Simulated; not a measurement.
The calculation used DFT PBE, scalar-relativistic, plane waves, PAW. All cells share a 420 eV cutoff and Γ-centred k meshes spaced at most about 0.3 Å⁻¹ (about 0.25 or finer for metals, 2π included). No spin polarisation.

Temperature and zero-point effects are left out.

Problem. Order these relaxed structures of GeSb₂O by energy, lowest first, with the energy over the lowest of them.
A.

```xyz
4
Lattice="5.3701 0.0000 0.0000 0.0000 5.3701 0.0000 0.0000 0.0000 2.9406" Properties=species:S:1:pos:R:3 pbc="T T T"
Ge    0.0000    0.0000    0.0000
Sb    2.6851    0.0000    0.0000
Sb    0.0000    2.6851    0.0000
O     2.6851    2.6851    1.4703
```

B.

```xyz
4
Lattice="3.7859 0.0000 0.0000 0.0000 3.3829 3.4748 0.0000 -3.3829 3.4748" Properties=species:S:1:pos:R:3 pbc="T T T"
Ge    0.0000    0.0000    6.5357
Sb    1.8930    1.7182    5.0187
Sb    1.8930   -1.7182    5.0187
O     1.8930    0.0000    2.7816
```

C.

```xyz
4
Lattice="3.2964 0.0000 0.0000 0.0000 3.2964 0.0000 0.0000 0.0000 7.1050" Properties=species:S:1:pos:R:3 pbc="T T T"
Ge    1.6482    1.6482    0.0000
Sb    0.0000    0.0000    5.0216
Sb    0.0000    0.0000    2.0834
O     1.6482    1.6482    3.5525
```

Solution. B (0 meV/atom), C (344 meV/atom), A (619 meV/atom). Forms: B Amm2; C P4/mmm; A P4/mmm. Counting Ge or Sb atoms around O (for each partner element, those within 1.25 times its shortest distance or 1.15 times the sum of covalent radii, where it is the nearest in units of that sum or under 1.3; the shortest distance is added where it exceeds 1.18 times the sum of covalent radii): B has O 2; C has O 8 from 2.8 Å; A has O 8 from 3.1 Å. C holds Sb–Sb pairs (shortest 2.94 Å); A holds Sb–Sb chains (shortest 2.94 Å) (bonds between like non-metal atoms; other contacts aren't counted). All come from invented guesses.

Spin–orbit coupling, which can matter for Sb, is left out. Cells relaxed within their symmetry can be saddle points. Some structure types and database cells were kept out of the candidates from the start, so a known form may be missing.
